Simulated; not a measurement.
NbSi₂:
```yaml
crystal:
  lattice:
    - [4.81286, 0.00000, 0.00000]
    - [-2.40643, 4.16806, 0.00000]
    - [0.00000, 0.00000, 6.61235]
  atoms:
    - { symbol: Nb, position: [0.50000, 0.50000, 0.66667] }
    - { symbol: Nb, position: [0.00000, 0.50000, 0.33333] }
    - { symbol: Nb, position: [0.50000, 0.00000, 0.00000] }
    - { symbol: Si, position: [0.68183, 0.84092, 0.33333] }
    - { symbol: Si, position: [0.84092, 0.68183, 0.00000] }
    - { symbol: Si, position: [0.15908, 0.84092, 0.66667] }
    - { symbol: Si, position: [0.31817, 0.15908, 0.33333] }
    - { symbol: Si, position: [0.15908, 0.31817, 0.00000] }
    - { symbol: Si, position: [0.84092, 0.15908, 0.66667] }
```

Relaxed with PBE. Special points in fractions of this cell's reciprocal vectors: Γ (0.000, 0.000, 0.000); M (0.500, 0.000, 0.000); K (0.333, 0.333, 0.000); A (0.000, 0.000, 0.500); L (0.500, 0.000, 0.500); H (0.333, 0.333, 0.500).

List the band energies nearest the Fermi level at these points for plane-wave PAW PBE.

In eV from the Fermi level; about four levels below and three above (degenerate sets whole), none deeper than 8.9 eV; points with the same levels are listed once.

```tsv
k	below	above
Γ	-2.15 -1.93 -1.93 -1.04	0.77 3.13 3.18
M	-1.91 -1.91 -1.03 -0.71 -0.13	0.00 0.75 1.17
K	-1.76 -1.76 -1.58 -1.58 -1.57	0.32 0.32 0.43
A	-2.07 -1.56 -1.39 -1.39	0.93 0.93 2.68 2.68
L	-1.82 -1.67 -0.63 -0.27	1.39 1.77 2.26
H	-0.74 -0.74 -0.18 -0.18	0.78 1.97 2.12 2.12
```

Space group P6_422. The first step of the workflow began from a Materials Project structure, measured or hypothetical; the Crystallography Open Database files this formula in space group No. 181, but the cells were not matched. Its standing as an ambient phase is unchecked. The PBE relaxation kept the symmetry of its start; its stability against distortions is not shown here. The run is not spin-polarised. Scalar-relativistic: spin–orbit coupling is off unless named, which matters more the heavier the elements.

Potentials: the earlier of the program's two PAW sets.
